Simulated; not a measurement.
A: MgF$_{2}$ (rutile), a = b = 4.6220 Å, c = 3.0461 Å, α = β = γ = 90.00°
B: KTe (space group P6_3/mmc), a = b = 5.6041 Å, c = 12.3829 Å, α = β = 90.00°, γ = 120.00°
C: Mg (hcp, Mg type), a = b = 3.1731 Å, c = 5.1825 Å, α = β = 90.00°, γ = 120.00°
D: CdGeAs2 (chalcopyrite), a = 5.9812 Å, b = 5.9812 Å, c = 11.2983 Å, α = 90.00°, β = 90.00°, γ = 90.00°

Scan: energy against volume (even scaling of the relaxed cell, symmetry kept). One method and one kind of scan serve all of them; meshes and ranges differ. All were relaxed with their symmetry unable to fall. Relaxed CdGeAs2 has the space group of a phase filed in the COD or a table of measured cells, and wasn't matched to it further. Spin-orbit coupling is left out. The relaxation of MgF2 began in Pnnm and ended in this group.

Task: Order them by bulk modulus at fixed cell shape (fitted) (lowest first) at the level r2SCAN (plane waves to 500 eV, PAW, scalar-relativistic).

Result: B (13.7 GPa), C (39.6 GPa), D (61.3 GPa), A (105 GPa)

(A scan under strain: stresses follow from slopes of the energy per volume, elastic moduli from its curvatures.)
